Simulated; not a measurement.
## From formation energies to a reaction energy: Co2W

Theory: DFT PBE, scalar-relativistic, plane waves, PAW. All cells share a 420 eV cutoff and Γ-centred k meshes spaced at most about 0.3 Å⁻¹ (about 0.25 or finer for metals, 2π included). Spin is collinear.

Formation energies are uncorrected and refer to the elements' standard structures at the same level.

These are static total energies at zero pressure. These runs have no spin–orbit coupling, which can matter for W. Another magnetic order may lie lower.

A trial structure of Co2W (reached from: Co and W ordered on hcp sites; relaxed: space group P6_3/mmc (No. 194), a = 2.683 Å, c = 12.332 Å) has a formation energy of 0.252 eV/atom. At its composition the lowest mixture among the elements and 2 reference phases computed alike (known compounds that weren't computed, and may change it: Co7W6) consists of these:

| phase | source | ΔE_f (eV/atom) |
| --- | --- | --- |
| W (solid) | element | 0.000 |
| Co3W (P6_3/mmc) | COD | -0.090 |

Task: Write the balanced decomposition and find its energy per atom, per formula unit and per mole of formula units.

Result: Balancing Co and W gives 3 Co2W → W + 2 Co3W. The left side holds 9 atoms, and the products take 1/9 (W) and 8/9 (Co3W) of them. The mixture therefore lies at 1/9 × (0.000) + 8/9 × (-0.090) = -0.080 eV/atom. The reaction energy is -0.080 − (0.252) = -0.332 eV/atom. Times 3 atoms that is -0.996 eV per Co2W, and times 96.485 it is -96 kJ per mole of Co2W. Decomposition is downhill, so the trial structure is unstable against this mixture.
